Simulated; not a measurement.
Problem. Each is relaxed and computed with an electronic-structure code at the r²SCAN level (PAW). Which is the only metal?
A. TePb, rock salt
B. Ca3SbP, anti-perovskite
C. GaSb, wurtzite
D. SbAs, rock salt

Solution. D, SbAs, rock salt. SbAs: metal; TePb: gap 1.09 eV (direct); Ca3SbP: gap 1.04 eV (direct); GaSb: gap 0.41 eV (direct). Not the usual ambient phase: GaSb, wurtzite. Standing as an ambient phase not checked: SbAs, rock salt; Ca3SbP, anti-perovskite. Unstable at this level: SbAs, rock salt. All cells were relaxed under the symmetry of their starts (and spin orders); stability against distortions was not tested throughout. Spin–orbit coupling is left out wherever it is not named.

Potentials: the later of the program's two PAW sets.
